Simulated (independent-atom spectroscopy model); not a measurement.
Model calculation of the specular X-ray reflectivity by Parratt recursion with Névot-Croce roughness and Henke factors; no beam divergence or background; θ is the grazing angle of incidence, not 2θ. Photon energy 8047.8 eV (λ = 1.5406 Å).

Question: A film of SiO₂ lies on SiC (density 3.21 g/cm³, roughness 0.67 nm). What thickness, density and surface roughness give this curve?

(θ (°), log₁₀ R): (0.070, 0.00), (0.090, -0.01), (0.110, -0.01), (0.130, -0.01), (0.150, -0.01), (0.170, -0.01), (0.190, -0.02), (0.210, -0.05), (0.230, -0.32), (0.250, -0.21), (0.270, -0.61), (0.290, -0.97), (0.310, -3.12), (0.330, -1.48), (0.350, -1.47), (0.370, -2.19), (0.390, -2.46), (0.410, -1.89), (0.430, -2.02), (0.450, -2.80), (0.470, -2.73), (0.490, -2.28), (0.510, -2.39), (0.530, -3.07), (0.550, -3.12), (0.570, -2.63), (0.590, -2.67), (0.610, -3.20), (0.630, -3.56), (0.650, -2.97), (0.670, -2.91), (0.690, -3.29), (0.710, -3.93), (0.730, -3.34), (0.750, -3.15), (0.770, -3.37), (0.790, -4.05), (0.810, -3.75), (0.830, -3.40), (0.850, -3.48)

Answer: The curve was made with thickness 49 nm, density 2.15 g/cm³ and roughness 0.53 nm. In a fit the fringe spacing fixes the thickness, the fringe contrast the density (the film is lighter than the substrate, whose critical angle can dominate), and the decay at high angle the roughness. Three successive clear minima on this grid, from 0.63° to 0.79°, give λ/(2Δsin θ) ≈ 55 nm without a refraction correction.
